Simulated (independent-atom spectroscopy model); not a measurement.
X-ray reflectivity of WSe₂ / InP / MoSe₂ / Al₂O₃

Model calculation of the specular X-ray reflectivity by Parratt recursion with Névot-Croce roughness and Henke factors; no beam divergence or background; θ is the grazing angle of incidence, not 2θ. Photon energy 8047.8 eV; layers from the top.

```csv
layer,density (g/cm³),thickness (nm),roughness of its top (nm)
WSe₂,8.38,8.34,0.23
InP,4.23,2.26,0.13
MoSe₂,6.47,8.58,0.75
Al₂O₃,3.95,substrate,0.56
```

(θ (°), log₁₀ R): (0.100, -0.01), (0.150, -0.02), (0.200, -0.03), (0.250, -0.05), (0.300, -0.09), (0.350, -0.27), (0.400, -0.78), (0.450, -0.81), (0.500, -0.97), (0.550, -1.43), (0.600, -2.15), (0.650, -2.45), (0.700, -2.58), (0.750, -2.54), (0.800, -2.23), (0.850, -2.10), (0.900, -2.19), (0.950, -2.47), (1.000, -2.92), (1.050, -3.29), (1.100, -3.52), (1.150, -3.76), (1.200, -3.46), (1.250, -3.12), (1.300, -3.00), (1.350, -3.08), (1.400, -3.28), (1.450, -3.51), (1.500, -3.66), (1.550, -3.87), (1.600, -4.29), (1.650, -4.48), (1.700, -4.07), (1.750, -3.85), (1.800, -3.82), (1.850, -3.87), (1.900, -3.90), (1.950, -3.94), (2.000, -4.07), (2.050, -4.36)

The reflectivity stays below one half from 0.4° on. Away from its ends the grid shows 3 minima deeper than 0.02 in log₁₀ R, and log₁₀ R is -4.4 at 2.05°.
